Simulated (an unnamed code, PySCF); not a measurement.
A molecule has these computed properties:

| Property | Result |
|---|---|
| highest occupied level (CAM-B3LYP/def2-TZVPD, PySCF; gas phase, geometry PBE0-D3(BJ)/def2-SVP) | -13.46 eV |
| mean static polarisability (PBE/def2-TZVPD, PySCF; gas phase, geometry PBE0-D3(BJ)/def2-SVP) | 27.2 bohr³ |
| highest occupied level (r2SCAN/def2-TZVPD, PySCF; gas phase, geometry B3LYP-D3(BJ)/def2-SVP) | -10.22 eV |
| atomisation energy De (RI-MP2/CBS(aug-cc-pVTZ,aug-cc-pVQZ)+[CCSD(T)-MP2]/aug-cc-pVTZ, the unnamed code; geometry B3LYP-D3(BJ)/def2-TZVP (unnamed code). Frozen core, no spin-orbit coupling) | 1465.4 kJ/mol |
| orbital gap (r2SCAN/def2-TZVPD, PySCF; gas phase, geometry B3LYP-D3(BJ)/def2-SVP) | 7.00 eV |
| dipole moment (PBE/def2-TZVPD, PySCF; gas phase, geometry PBE0-D3(BJ)/def2-SVP) | 0.00 D |
| orbital gap (CAM-B3LYP/def2-TZVPD, PySCF; gas phase, geometry PBE0-D3(BJ)/def2-SVP) | 11.74 eV |
| orbital gap (PBE/def2-TZVPD, PySCF; gas phase, geometry PBE0-D3(BJ)/def2-SVP) | 6.22 eV |
| highest occupied level (PBE/def2-TZVPD, PySCF; gas phase, geometry PBE0-D3(BJ)/def2-SVP) | -9.75 eV |

**Question.** To which candidate do these values belong?
A) FGa (SMILES [F][Ga])
B) GaI2+ (SMILES [I][Ga+][I])
C) F3Ga (SMILES [F][Ga]([F])[F])
D) ClGa (SMILES [Cl][Ga])

**Answer.** C, F3Ga (SMILES [F][Ga]([F])[F]). The others differ: FGa (SMILES [F][Ga]) has dipole moment 2.31 D (PBE/def2-TZVPD, PySCF; gas phase, geometry B3LYP-D3(BJ)/def2-TZVPD) and highest occupied level -7.09 eV (r2SCAN/def2-TZVPD, PySCF; gas phase, geometry B3LYP-D3(BJ)/def2-TZVPD); ClGa (SMILES [Cl][Ga]) has dipole moment 2.44 D (PBE/def2-TZVPD, PySCF; gas phase, geometry PBE-D3(BJ)/def2-TZVP) and mean static polarisability 50.5 bohr³ (PBE/def2-TZVPD, PySCF; gas phase, geometry PBE-D3(BJ)/def2-TZVP); GaI2+ (SMILES [I][Ga+][I]) has mean static polarisability 93.8 bohr³ (PBE/def2-TZVPD, PySCF; gas phase, geometry r2SCAN-D4/def2-SVP) and orbital gap 3.18 eV (PBE/def2-TZVPD, PySCF; gas phase, geometry r2SCAN-D4/def2-SVP).

The unnamed code is an electronic-structure program.
